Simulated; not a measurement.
The relaxed structure here is a generated cell of PtSe2: the first start was made by placing the elements on the sites of a structure type, and the end was not matched to a known phase here, so it may be hypothetical. Known forms of PtSe2 include space group No. 164.

One stationary structure of PtSe2. Space group Pnnm (No. 58). Level of theory: r2SCAN (plane waves to 500 eV, PAW, scalar-relativistic).

```xyz
6
Lattice="5.5259 0.0000 0.0000 0.0000 5.9104 0.0000 0.0000 0.0000 3.8599" Properties=species:S:1:pos:R:3 pbc="T T T"
Pt     2.7629     2.9552     1.9299
Pt     0.0000     0.0000     0.0000
Se     4.0751     5.1633     1.9299
Se     1.3122     3.7023     0.0000
Se     4.2137     2.2081     0.0000
Se     1.4508     0.7471     1.9299
```

| Property | Value |
|---|---|
| Volume per atom | 21.01 Å³ |
| Density | 9.30 g/cm³ |
| Band gap | zero (metallic) |
| Density of states at the Fermi level | about 0.51 states/eV/atom (0.05 eV Fermi–Dirac broadening, 9×8×12 k-mesh) |
| Shortest distances | Pt–Se 2.53 Å; Se–Se 3.02 Å |
| k-mesh | 9×8×12 |

Band energies at high-symmetry points (eV from the Fermi level; labels of this space group; no spin-orbit coupling), from −5 eV up to 3.7 eV:

```json
[
 {"point": "Γ", "energies": "-4.82 -4.09 -3.88 -3.85 -3.68 -3.64 -3.58 -2.70 -2.62 -2.30 -1.48 -0.63 -0.09 0.37 2.22 2.29 2.46"},
 {"point": "X", "energies": "-4.81 -4.81 -4.08 -4.08 -3.22 -3.22 -2.35 -2.35 -1.84 -1.84 0.04 0.04 1.43 1.43 1.67 1.67 3.43 3.43"},
 {"point": "S", "energies": "-4.47 -4.47 -3.96 -3.96 -3.82 -3.82 -3.76 -3.76 -2.29 -2.29 -2.15 -2.15 -1.15 -1.15 1.12 1.12 1.63 1.63"},
 {"point": "Y", "energies": "-4.70 -4.70 -4.24 -4.24 -3.32 -3.32 -2.10 -2.10 -2.09 -2.09 -0.94 -0.94 1.42 1.42 1.97 1.97"},
 {"point": "Z", "energies": "-4.84 -4.84 -4.53 -4.53 -3.50 -3.50 -3.02 -3.02 -2.59 -2.59 -0.60 -0.60 0.16 0.16 1.18 1.18"},
 {"point": "U", "energies": "-3.96 -3.96 -3.76 -3.76 -3.46 -3.46 -2.60 -2.60 -0.63 -0.63 -0.47 -0.47 2.43 2.43"},
 {"point": "R", "energies": "-4.96 -4.96 -3.91 -3.91 -3.46 -3.46 -3.04 -3.04 -1.55 -1.55 -0.68 -0.68 0.96 0.96 0.99 0.99"},
 {"point": "T", "energies": "-4.75 -4.75 -4.39 -4.39 -4.21 -4.21 -3.88 -3.88 -3.47 -3.47 -2.21 -2.21 -1.92 -1.92 0.93 0.93 2.16 2.16"}
]
```

No spin polarisation in the result.

The run could not lose the symmetry of its start, so the end can be a saddle point.
